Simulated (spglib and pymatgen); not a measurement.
This cell was written in a non-standard basis with a shifted origin.

```
CELL_PARAMETERS angstrom
     -4.14328     0.00000     0.00000
     -6.21492     3.58819     0.00000
      2.07164     3.58819    -4.69823
ATOMIC_POSITIONS crystal
  Al 0.34572 0.13915 0.08969
  Ca 0.26010 0.34862 0.54688
  H  0.09238 0.76582 0.46302
  Si 0.12816 0.58126 0.98091
```

Task: Reduce this cell to its standard setting and name the space group.

Result: Trigonal, point group 3m, Pearson symbol hP4; the primitive cell holds 4 atoms. Sites, in one of the equivalent choices of origin:

Space group P3m1 (No. 156); a = 4.143 Å, b = 4.143 Å, c = 4.698 Å, α = 90.00°, β = 90.00°, γ = 120.00°

| atom | site | symmetry | x | y | z |
|---|---|---|---|---|---|
| Ca | 1a | 3m. | 0.0000 | 0.0000 | 0.9999 |
| Al | 1c | 3m. | 0.6667 | 0.3333 | 0.4571 |
| Si | 1b | 3m. | 0.3333 | 0.6667 | 0.5659 |
| H | 1c | 3m. | 0.6667 | 0.3333 | 0.0838 |

The structure is the DFT-relaxed one (GGA, GGA+U or r2SCAN) of Materials Project entry mp-568177. Worked out with spglib and pymatgen to 0.01 Å.
